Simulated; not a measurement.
Au$_{2}$Pt:
```
Au2Pt
1.0
    4.64865     0.00000     0.00000
   -2.32433     4.02585     0.00000
    0.00000     0.00000    26.00000
Au Pt
2 1
Direct
  0.33333   0.66667   0.50000
  0.66667   0.33333   0.50000
  0.00000   0.00000   0.50000
```
The layer is periodic in x and y and isolated along z.

Relaxed with PBE. Special points in fractions of this cell's reciprocal vectors: Γ (0.000, 0.000, 0.000); M (0.500, 0.000, 0.000); K (0.333, 0.333, 0.000).

**Question.** List the band energies nearest the Fermi level at these points for PBE with spin–orbit coupling (plane waves, PAW).

**Answer.** In eV from the Fermi level; about four levels below and three above (degenerate sets whole), none deeper than 8.9 eV; points with the same levels are listed once.

```json
[
 {"k": "Γ", "below": "-0.18 -0.18 -0.05 -0.05", "above": "1.47 1.47 5.68 5.68 5.69 5.69"},
 {"k": "M", "below": "-0.29 -0.29 -0.04 -0.04", "above": "0.41 0.41 2.14 2.14"},
 {"k": "K", "below": "-0.17 -0.17 -0.13 -0.13", "above": "5.86 5.86 5.87 5.87"}
]
```

Space group P6/mmm. The layer was typed in or built on a layer type; whether it exists free-standing was not checked. It is flat by the symmetry kept. The PBE relaxation kept the symmetry of its start; its stability against distortions is not shown here. No spin polarisation was allowed.

Potentials: the later of the program's two PAW sets.
